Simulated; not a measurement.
Fields on a plane of Cd2SnO4 (space group Pbam)

```yaml
crystal:
  lattice:
    - [5.57121, 0.00000, 0.00000]
    - [0.00000, 9.92868, 0.00000]
    - [0.00000, 0.00000, 3.19938]
  atoms:
    - { symbol: Cd, position: [0.06045, 0.32359, 0.50000] }
    - { symbol: Cd, position: [0.93955, 0.67641, 0.50000] }
    - { symbol: Cd, position: [0.56045, 0.17641, 0.50000] }
    - { symbol: Cd, position: [0.43955, 0.82359, 0.50000] }
    - { symbol: Sn, position: [0.00000, 0.00000, 0.00000] }
    - { symbol: Sn, position: [0.50000, 0.50000, 0.00000] }
    - { symbol: O, position: [0.13476, 0.80673, 0.00000] }
    - { symbol: O, position: [0.86524, 0.19327, 0.00000] }
    - { symbol: O, position: [0.63476, 0.69327, 0.00000] }
    - { symbol: O, position: [0.36524, 0.30673, 0.00000] }
    - { symbol: O, position: [0.26292, 0.53906, 0.50000] }
    - { symbol: O, position: [0.73708, 0.46094, 0.50000] }
    - { symbol: O, position: [0.76292, 0.96094, 0.50000] }
    - { symbol: O, position: [0.23708, 0.03906, 0.50000] }
```

The slice is a (-1 1 0) plane (indices of the conventional cell) through the point (0.440, 0.824, 0.500) (fractional), spanned by u = [001] and v = [110] in vectors of this cell: u (3.20 Å) and v (11.38 Å, at 90° to u). It covers one period; positions are fractions (u, v).

Atoms on it: Cd at (0.00, 0.00). Other atoms lie within 1 Å of the plane.

These are PBEsol (plane waves to 420 eV, PAW, scalar-relativistic) values and carry that method's errors. k mesh 5×3×8. Near the nuclei the fields are pseudised (PAW); where an atom keeps semicore shells as valence, they peak there. Cd2SnO4 was relaxed with its symmetry unable to fall.

```
v \ u   0.00   0.12   0.25   0.38   0.50   0.62   0.75   0.88
-----  -----  -----  -----  -----  -----  -----  -----  -----
0.92   0.015  0.014  0.009  0.005  0.003  0.005  0.009  0.014
0.83   0.004  0.004  0.004  0.004  0.004  0.004  0.004  0.004
0.75   0.031  0.024  0.006  0.004  0.005  0.004  0.006  0.024
0.67   0.002  0.003  0.004  0.006  0.007  0.006  0.004  0.003
0.58   0.009  0.013  0.017  0.016  0.015  0.016  0.017  0.013
0.50   0.007  0.012  0.016  0.012  0.010  0.012  0.016  0.012
0.42   0.009  0.006  0.003  0.018  0.023  0.018  0.003  0.006
0.33   0.009  0.006  0.003  0.012  0.022  0.012  0.003  0.006
0.25   0.006  0.007  0.007  0.007  0.007  0.007  0.007  0.007
0.17   0.003  0.003  0.004  0.005  0.006  0.005  0.004  0.003
0.08   0.010  0.012  0.015  0.014  0.013  0.014  0.015  0.012
0.00   0.046  0.006  0.010  0.016  0.014  0.016  0.010  0.006
```

Values: density of the lowest conduction band (whole band as if filled, smooth part) in e/Å³. 

```
|75200025|
|32100012|
|00000000|
|32000002|
|98400048|
|99710179|
|99610169|
|54200024|
|00000000|
|33100013|
|65210125|
|54201024|
|21157511|
|01799971|
|0189x981|
|10399930|
|11024201|
|11000001|
|64200024|
|76300036|
|22100012|
|22100012|
|75310135|
|xx41014x|
```
Scale: ten equal steps from 0.01 (start of '0') to 0.83 (end of '9'), in the order '0123456789'. Values: electron localisation function (ELF). The map has 8 points along u (one character each, u = 0 at the left) and 24 along v (v = 0 in the bottom row). Points within 0.4 Å of a nucleus are blanked (x), as the pseudised field means little there.
